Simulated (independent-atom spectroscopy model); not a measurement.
## Nd₃Si₃Ni: ion backscattering

Material: Nd₃Si₃Ni, density 6.087 g/cm³ (from a DFT-relaxed cell). Simulated ion backscattering from a thin film (Rutherford cross sections with L'Ecuyer screening, mean atomic weights, no energy loss or resonances); ideal resolution, and atoms about as light as the ion give no peak.

Conditions: 1 MeV ⁴He ions, scattering angle 165°.

| energy (keV) | assignment | relative intensity | kinematic factor | cross section (b/sr) |
| --- | --- | --- | --- | --- |
| 569 | Si | 5.3 | 0.5688 | 1.01 |
| 764 | Ni | 7.3 | 0.7645 | 4.13 |
| 897 | Nd | 100.0 | 0.8966 | 18.8 |
